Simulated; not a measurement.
**Th₂Te (antifluorite structure)**

Method: PBEsol, scalar-relativistic; no spin polarisation; PAW, 420 eV, 8×8×8 k-mesh, Gaussian smearing of 0.05 eV; PAW files: the program's generated set soft_2.

```
CELL_PARAMETERS angstrom
0.00000 3.67132 3.67132
3.67132 0.00000 3.67132
3.67132 3.67132 0.00000
ATOMIC_POSITIONS crystal
Th 0.25000 0.25000 0.25000
Th 0.75000 0.75000 0.75000
Te 0.00000 0.00000 0.00000
```

The start was a prototype's sites filled with these elements, not a measured cell.

The run above is the reference. The same cell was run again with other input settings; several of them aren't fit for production, so the rows show the settings' effect and aren't properties of the material.

```tsv
keys changed	outcome	ΔE (meV/atom)	P (GPa)	gap on the mesh (eV)	cell moment (μB)	largest force component (eV/Å)	SCF iterations	rough core-seconds	new warnings
none (reference)	converged	0.0	-0.1	metal	–	0.000	–	–	–
basis.ecutwfc: 420 → "800 eV"	converged	-1.3	-0.1	metal	–	0.000	7	14	–
hamiltonian.xc: "pbesol" → "revpbe"; hamiltonian.dispersion: "d3bjatm"	converged	–	-0.4	metal	–	0.000	7	5	–
scf.lower_state_search: "off"; scf.mixing.preconditioner: "resta"	converged	0.0	-0.1	metal	–	0.000	6	6	–
basis.xc_grid: 4	converged	0.0	-0.1	metal	–	0.000	7	5	–
```

These changes also left energy (to 0.1 meV/atom), pressure, gap, moment and forces as in the reference: accuracy: "low" | basis.ecutrho_ratio: 4 → 6; scf.eigensolver.kind: "davidson"; basis.precision: "f64" | scf.convergence.dr2_threshold: 1e-11.

ΔE is the energy with the smearing extrapolated to zero. It is left out where the change alters the Hamiltonian or the spin treatment. The varied runs start from atomic densities (corrected by the program's trained start where that serves), with the default search for lower states unless a row changes it.

(1) What happens with these changes: basis.ecutwfc: 420 → "500 eV"; scf.occupations.method: "gaussian" → "fermi_dirac"; scf.occupations.width: 0.05 → 0.1; scf.mixing.preconditioner: "kerker_dos"?

Answer:

(1) outcome converged, ΔE (meV/atom) 1.7, P (GPa) -0.1, gap on the mesh (eV) metal, largest force component (eV/Å) 0.000, SCF iterations 7, rough core-seconds 8.

The pair part of a dispersion correction pulls inward (a three-body part mostly pushes out), and in metals and ionic crystals with large ions it often overbinds.

Of the reference: Spin–orbit coupling, which matters for such heavy elements, is left out.

Hardware used for the timed runs behind this: 4 threads of Arm Neoverse V1. The hosts were shared with other jobs. The program was a development build.
